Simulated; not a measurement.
Crystals of one structure type (rock salt) and one family of elements, relaxed and computed with plane-wave PAW r²SCAN.

| crystal | V (Å³/atom) | B₀ by P(V) fit (GPa) |
|---|---|---|
| MgO | 9.29 | 167 |
| CaO | 13.78 | 117 |
| SrO | 17.17 | 93.6 |
| MgS | 17.61 | 79.8 |
| CaSe | 26.13 | ? |
| BaS | 33.16 | 44.5 |
| BaTe | 44.05 | 30.6 |

Fit a straight line to ln B₀ against ln V and predict the withheld value.

Least squares on the 6 shown rows: ln B₀ = -1.09 × ln V + (7.579), with a scatter of 5 %. For CaSe this gives 55.8. The run itself gave 52.0, so the line overshoots by somewhat more than the scatter.

All cells were relaxed under the symmetry of their starts (and spin orders); stability against distortions was not tested throughout. Scalar-relativistic: spin–orbit coupling is off unless named, which matters more the heavier the elements.

Potentials: the later of the program's two PAW sets.
